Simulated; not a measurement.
CaAlSiH in space group P3m1 (No. 156; Ca on 1a, Al on 1c, Si on 1b, H on 1c) at seven volumes, plane-wave PAW r²SCAN, shape and atoms relaxed at each. One row is withheld.

```csv
V (Å³/atom),P (GPa),gap on the k-mesh (eV)
15.866,5.61,0.50
16.390,3.55,0.54
16.913,1.67,0.59
17.436,0.00,0.63
17.959,-1.47,0.68
18.482,?,?
19.005,-3.88,0.76
```

Question: Fit the shown pressures and predict the withheld one.

Answer: Third-order Birch–Murnaghan: P = (3/2)B₀(x^(7/2) − x^(5/2))[1 + (3/4)(B′ − 4)(x − 1)] with x = (V₀/V)^(2/3). Least squares on the six rows gives V₀ = 17.440 Å³/atom, B₀ = 51.68 GPa, B′ = 3.03. At V = 18.482, x = 0.9621 and P = -2.74 GPa. The run itself gave -2.76 GPa.

Question: Do the same for the gap.

Answer: A parabola in y = ln(V/V₀) gives E_g = 0.63 + (1.5)y + (0)y² eV; at y = 0.0580 that is 0.72 eV. The run gave 0.72 eV.

The workflow started from a Materials Project entry (that database holds measured and hypothetical structures alike); the Crystallography Open Database copy checked does not list it. Whether it is the stable phase at ambient conditions was not checked. Symmetry was held in the r²SCAN relaxation; whether a distortion lowers the energy is not shown.

Potentials: the later of the program's two PAW sets.
